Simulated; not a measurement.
Input:

Si₂N₂O:
```yaml
crystal:
  lattice:
    - [4.46074, -2.75861, 0.00000]
    - [4.46074, 2.75861, 0.00000]
    - [0.00000, 0.00000, 4.86510]
  atoms:
    - { symbol: Si, position: [0.02568, 0.32750, 0.27109] }
    - { symbol: Si, position: [0.97432, 0.67250, 0.77109] }
    - { symbol: Si, position: [0.67250, 0.97432, 0.27109] }
    - { symbol: Si, position: [0.32750, 0.02568, 0.77109] }
    - { symbol: N, position: [0.09410, 0.34219, 0.61626] }
    - { symbol: N, position: [0.90590, 0.65781, 0.11626] }
    - { symbol: N, position: [0.65781, 0.90590, 0.61626] }
    - { symbol: N, position: [0.34219, 0.09410, 0.11626] }
    - { symbol: O, position: [0.78774, 0.21226, 0.21804] }
    - { symbol: O, position: [0.21226, 0.78774, 0.71804] }
```

This is the PBEsol-relaxed structure. Tensor components refer to the Cartesian frame of this cell.

Task: All from DFT-PBEsol with PAW potentials, unless another level is named. Estimate the electronic dielectric constant ε∞ (DFPT).

Result: 3.18 (xx), 3.44 (yy), 3.59 (zz).

Task: Next, the Born charges (a third of the trace)?

Result: Si +3.34, N -2.34, O -1.99 e.

Task: Give the largest static χ(2) component.

Result: 2.2 pm/V.

Space group Cmc2_1. The workflow started from a Materials Project entry (that database holds measured and hypothetical structures alike); the Crystallography Open Database files this formula in space group No. 36, but the cells were not matched. Its standing as an ambient phase is unchecked. The cell was relaxed with PBEsol under the symmetry of its start; whether a distortion lowers the energy is not shown.

Potentials: the earlier of the program's two PAW sets. The files were generated under PBE; for other functionals the program regenerates the frozen cores, and for LDA and PBEsol the local potential too.
